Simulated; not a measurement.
A: InP (zinc blende), a = b = c = 5.9068 Å, α = β = γ = 90.00°
B: RbCl (rock salt), a = b = c = 6.6138 Å, α = β = γ = 90.00°
C: hypothetical MoTe2 (fluorite type, space group Fm-3m), a = b = c = 6.6394 Å, α = β = γ = 90.00°
D: BP (zinc blende), a = 4.537 Å, b = 4.537 Å, c = 4.537 Å, α = 90.00°, β = 90.00°, γ = 90.00°

Scan: energy against volume (even scaling of the relaxed cell, symmetry kept). One method and one kind of scan serve all of them; meshes and ranges differ. All were relaxed with their symmetry unable to fall. MoTe2 is run without spin polarisation. MoTe2 was placed on the fluorite prototype; in this space group it isn't among the measured cells at hand, so it is a hypothetical phase, unless it forms under other conditions. Spin-orbit coupling is left out.

Question: Put the candidates in order of bulk modulus (fitted), highest first, for r2SCAN (plane waves to 500 eV, PAW, scalar-relativistic).

Answer: D (169 GPa), C (91.6 GPa), A (68.0 GPa), B (16.7 GPa)

(Under strain, the slope of the energy per volume gives the stress and its curvature an elastic modulus.)
